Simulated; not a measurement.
Ti2CO2:
```
CELL_PARAMETERS angstrom
      3.02923     0.00000     0.00000
     -1.51461     2.62339     0.00000
      0.00000     0.00000    35.00000
ATOMIC_POSITIONS crystal
  O  0.33333 0.66667 0.43676
  Ti 0.66667 0.33333 0.46266
  C  0.00000 0.00000 0.50000
  Ti 0.33333 0.66667 0.53734
  O  0.66667 0.33333 0.56324
```
The layer is periodic in x and y and isolated along z.

In-plane strain on the PBE-relaxed layer, atoms relaxed; PBE in a plane-wave PAW code. Strained cells keep their symmetry and size, so buckling under compression is not allowed; words on stability below refer to the unstrained layer.

```
strain x / y (%)  ΔE (meV/atom)  tension xx (N/m)  tension yy (N/m)  thickness (Å)
----------------  -------------  ----------------  ----------------  -------------
-4 / -4                    59.9            -16.07            -16.07           4.58
-2 / -2                    14.5             -7.59             -7.59           4.50
-1 / 0                      1.4             -2.77             -0.82           4.45
0 / 0                       0.0              0.00              0.00           4.43
1 / 0                       1.3              2.62              0.81           4.41
2 / 2                      13.5              6.52              6.52           4.36
4 / 4                      51.8             12.07             12.07           4.29
```

Space group P-3m1 (M2XT2 MXene (fcc sites)-type). The layer was typed in or built on a layer type; whether it exists free-standing was not checked. Symmetry was held in the PBE relaxation; whether a distortion lowers the energy is not shown. The run is not spin-polarised.

Potentials: the earlier of the program's two PAW sets.
